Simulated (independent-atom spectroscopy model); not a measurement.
X-ray reflectivity of IrO₂ / ZrO₂ / Si / V / SiC

Model calculation of the specular X-ray reflectivity by Parratt recursion with Névot-Croce roughness and Henke factors; no beam divergence or background; θ is the grazing angle of incidence, not 2θ. Photon energy 8047.8 eV; layers from the top.

| layer | density (g/cm³) | thickness (nm) | roughness of its top (nm) |
| --- | --- | --- | --- |
| IrO₂ | 10.16 | 10.6 | 0.33 |
| ZrO₂ | 4.97 | 18.9 | 0.54 |
| Si | 2.21 | 8.11 | 0.26 |
| V | 5.46 | 8.69 | 0.83 |
| SiC | 3.21 | substrate | 0.43 |

```
θ (°)  log₁₀ R
 0.07    -0.01
 0.09    -0.02
 0.11    -0.02
 0.13    -0.02
 0.15    -0.03
 0.17    -0.03
 0.19    -0.04
 0.21    -0.04
 0.23    -0.05
 0.25    -0.05
 0.27    -0.06
 0.29    -0.07
 0.31    -0.09
 0.33    -0.11
 0.35    -0.19
 0.37    -0.22
 0.39    -0.20
 0.41    -0.27
 0.43    -0.47
 0.45    -0.64
 0.47    -0.65
 0.49    -0.78
 0.51    -1.05
 0.53    -1.34
 0.55    -1.59
 0.57    -1.98
 0.59    -2.12
 0.61    -1.89
 0.63    -1.83
 0.65    -1.85
 0.67    -1.82
 0.69    -1.81
 0.71    -1.89
 0.73    -1.93
 0.75    -1.80
 0.77    -1.71
 0.79    -1.79
 0.81    -2.12
 0.83    -2.79
 0.85    -2.68
 0.87    -2.31
 0.89    -2.31
 0.91    -2.62
 0.93    -3.35
 0.95    -3.35
 0.97    -2.92
 0.99    -2.79
 1.01    -2.71
 1.03    -2.63
 1.05    -2.61
```

The reflectivity stays below one half from 0.43° on. Away from its ends the grid shows 6 minima deeper than 0.02 in log₁₀ R, and log₁₀ R is -2.6 at 1.05°.
